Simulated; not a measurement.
An input:

Input:
```yaml
crystal:
  lattice:
    - [1.810517255, -7.1204221126, 0.0]
    - [1.810517255, 7.1204221126, 0.0]
    - [0.0, 0.0, 3.611464916]
  atoms:
    - { symbol: Si, position: [0.9447962991, 0.0552037009, 0.75] }
    - { symbol: Si, position: [0.0552037009, 0.9447962991, 0.25] }
    - { symbol: Si, position: [0.2499104674, 0.7500895326, 0.75] }
    - { symbol: Si, position: [0.7500895326, 0.2499104674, 0.25] }
    - { symbol: Hf, position: [0.6047162587, 0.3952837413, 0.75] }
    - { symbol: Hf, position: [0.3952837413, 0.6047162587, 0.25] }
kpoints:
  mp_grid: { grid: [12, 12, 11] }
  band_path:
    path:
      - [[0.0, 0.0, 0.0], [-0.5, 0.5, 0.0], [-0.2661634426, 0.7338365574, 0.0]]  # Γ-Y-C_0
      - [[0.2661634426, 0.2661634426, 0.0], [0.0, 0.0, 0.0], [0.0, 0.0, 0.5], [0.2661634426, 0.2661634426, 0.5]]  # Σ_0-Γ-Z-A_0
      - [[-0.2661634426, 0.7338365574, 0.5], [-0.5, 0.5, 0.5], [-0.5, 0.5, 0.0]]  # E_0-T-Y
      - [[0.0, 0.0, 0.0], [0.0, 0.5, 0.0], [0.0, 0.5, 0.5], [0.0, 0.0, 0.5], [-0.5, 0.5, 0.5]]  # Γ-S-R-Z-T
    npoints: 10
basis: { xc_grid: 2 }
hamiltonian:
  xc: lda
  pseudopotentials: { kind: paw }
scf:
  n_extra_bands: 12
  convergence: { dr2_threshold: 0.0000000001 }
  occupations: { method: gaussian, width: 0.05 }
checkpoint: { write: metal.run }
output:
  forces: true
  stress: true
  eigenvalues: true
  cutoff_correction: 700 eV
  dos:
    e_range: [-15.0, 12.0]
    de: 0.05
    nscf_kmesh: { grid: [18, 18, 17] }
    projected: { site_lists: { cell: [Hf, Si] } }
```

Task: How many symmetry operations and irreducible k-points will the run report?

Result: 8 operations, 258 of 1584 k-points.

Task: With a cutoff of 420 eV, how many plane waves at Γ?

Result: 1805.

It took roughly 3 core-minutes on shared server cores.

Space group Cmcm. The cell was relaxed with LDA under the symmetry of its start; of distortions, only those at the zone centre were tested. The run is not spin-polarised. Scalar-relativistic: spin–orbit coupling is off unless named, which matters more the heavier the elements.

Potentials: the later of the program's two PAW sets.

The program is a plane-wave DFT code.
